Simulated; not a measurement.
## Data sheet: NbN (DFT)

NbN:
```cif
data_N2Nb2
_chemical_formula_sum 'Nb2 N2'
_space_group_name_H-M_alt 'P63/mmc'
_space_group_IT_number 194
_space_group_name_Hall '-P 6c 2c'
_cell_length_a 2.98347
_cell_length_b 2.98347
_cell_length_c 5.56824
_cell_angle_alpha 90.000
_cell_angle_beta 90.000
_cell_angle_gamma 120.000
loop_
_atom_site_label
_atom_site_type_symbol
_atom_site_symmetry_multiplicity
_atom_site_Wyckoff_symbol
_atom_site_fract_x
_atom_site_fract_y
_atom_site_fract_z
_atom_site_occupancy
Nb1 Nb 2 c 0.33333 0.66667 0.25000 1
N1 N 2 a 0.00000 0.00000 0.00000 1
```

Space group P6_3/mmc (No. 194), NiAs type; conventional cell a = b = 2.9835 Å, c = 5.5682 Å, α = β = 90.00°, γ = 120.00°.

Method: the unnamed program at the PBE level (PAW). Geometry: relaxed at this level of theory. Other levels are named where they apply.

Cell and energy:

* **Volume per atom**: 10.73 Å³
* **Density**: 8.27 g/cm³
* **Formation energy from the elements (no fitted shifts)**: -1.11 eV/atom

Electronic structure:

- Electronic character = metallic (no gap)
- Density of states at the Fermi level = 0.19 states/eV per atom (mean over ±0.08 eV)

Mechanics:

- Bulk modulus (Birch–Murnaghan fit) = 315 GPa
- Pressure derivative B′ = 4.3

The first step of the workflow began from a Materials Project structure, measured or hypothetical; the Crystallography Open Database files this formula in space group No. 194, but the cells were not matched. It is not the phase usual at ambient conditions (space group No. 225). The cell was relaxed with PBE under the symmetry of its start; its stability against distortions is not shown here. No spin polarisation was allowed. The references are the lowest solids computed at this level, not always the standard phases (solids in place of the gases). Scalar-relativistic: spin–orbit coupling is off unless named, which matters more the heavier the elements.

Potentials: the later of the program's two PAW sets.
